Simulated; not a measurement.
A decomposition energy, worked out: Ga3Pt2

Computed with an electronic-structure code, DFT PBE, scalar-relativistic, plane waves, PAW. Settings: cutoff 420 eV, Γ-centred meshes spaced at most about 0.3 Å⁻¹, and about 0.25 Å⁻¹ or finer for metals (2π included), Gaussian smearing. No spin polarisation.

Energies over the elements count from the elements' standard structures at the same level, with no fitted energy shifts.

All energies are static (0 K, no zero-point motion). These runs have no spin–orbit coupling, which can matter for Pt.

A trial structure of Ga3Pt2 (reached from: random cell; relaxed: space group P6/mmm (No. 191), a = 4.696 Å, c = 5.069 Å) has a formation energy of -0.213 eV/atom. At its composition the lowest mixture among the elements and 8 reference phases computed alike (others may be missing) consists of these:

```tsv
phase	source	ΔE_f (eV/atom)
Ga2Pt (Fm-3m)	COD	-0.573
GaPt (P2_13)	Materials Project	-0.622
```

Problem. Write the balanced decomposition and find its energy per atom, per formula unit and per mole of formula units.

Solution. Balancing Ga and Pt gives Ga3Pt2 → Ga2Pt + GaPt. The left side holds 5 atoms, and the products take 3/5 (Ga2Pt) and 2/5 (GaPt) of them. The mixture therefore lies at 3/5 × (-0.573) + 2/5 × (-0.622) = -0.593 eV/atom. The reaction energy is -0.593 − (-0.213) = -0.380 eV/atom. Times 5 atoms that is -1.900 eV per Ga3Pt2, and times 96.485 it is -183 kJ per mole of Ga3Pt2. Decomposition is downhill, so the trial structure is unstable against this mixture.
